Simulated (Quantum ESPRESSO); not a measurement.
RbNO₃, space group R-3c (No. 167):

```yaml
crystal:
  lattice:
    - [3.02599, 1.74706, 5.74082]
    - [-3.02599, 1.74706, 5.74082]
    - [0.00000, -3.49412, 5.74082]
  atoms:
    - { symbol: Rb, position: [0.00000, 0.00000, 0.00000] }
    - { symbol: Rb, position: [0.50000, 0.50000, 0.50000] }
    - { symbol: N, position: [0.75000, 0.75000, 0.75000] }
    - { symbol: N, position: [0.25000, 0.25000, 0.25000] }
    - { symbol: O, position: [0.95816, 0.75000, 0.54184] }
    - { symbol: O, position: [0.04184, 0.25000, 0.45816] }
    - { symbol: O, position: [0.54184, 0.95816, 0.75000] }
    - { symbol: O, position: [0.45816, 0.04184, 0.25000] }
    - { symbol: O, position: [0.75000, 0.54184, 0.95816] }
    - { symbol: O, position: [0.25000, 0.45816, 0.04184] }
```
The geometry is a computed Materials Project entry, not a measured one. It is RbNO3 in R-3c; whether this form has been observed was not checked. Stability against distortions was not tested.

| site | Wyckoff letter | site symmetry |
|---|---|---|
| Rb | b | -3 |
| N | a | 32 |
| O | e | 2 |

Cores are frozen. Against all-electron runs on small test molecules, this scheme's |Vzz| missed by −2 to +6 % on O. Rb had no test against all-electron runs.

Question: Where does symmetry force the field gradient to vanish or to be axial, and what does PBE PAW (JTH datasets; density from pw.x of a modified build of Quantum ESPRESSO, gradients reconstructed from it by a script) give?

Answer: 
```
site                                by symmetry  Vzz (a.u.)   η_Q
----  -----------------------------------------  ----------  ----
Rb    axial, η = 0 (an axis of order 3 or more)       0.268  0.00
N     axial, η = 0 (an axis of order 3 or more)  under 0.02     –
O                                     η is free       2.216  0.85
```
